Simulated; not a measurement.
Polymorphs of N, each relaxed with PBE in a plane-wave PAW code:

A: P6_3/mmc
a = b = 4.417 Å, c = 7.528 Å, α = β = 90.00°, γ = 120.00°

```csv
atom,site,symmetry,x,y,z
N,4f,3m.,0.3333,0.6667,0.1768
```

B: α-N2 (Pa-3)
a = b = c = 6.1546 Å, α = β = γ = 90.00°

```tsv
atom	site	symmetry	x	y	z
N	8c	.3.	0.0517	0.0517	0.0517
```

Task: Put the candidates in order of energy per atom at 0 K, lowest first, for PBE.

Result: B (+0 meV/atom), A (+4 meV/atom)

Task: Give each one's gap.

Result: A 7.46 eV; B 7.69 eV.

Not the usual ambient phase: A. Relaxed far from the usual cell of the phase: B. Gas or liquid at ambient conditions: A; B. Weakly bound layers, chains or molecules computed without a dispersion correction, so cells and soft constants are ill determined: A; B. All cells were relaxed under the symmetry of their starts (and spin orders); stability against distortions was not tested throughout.

Energies hold the estimated change up to a 700 eV cutoff; steps of a few meV lie near the error of the meshes.

Potentials: the later of the program's two PAW sets.
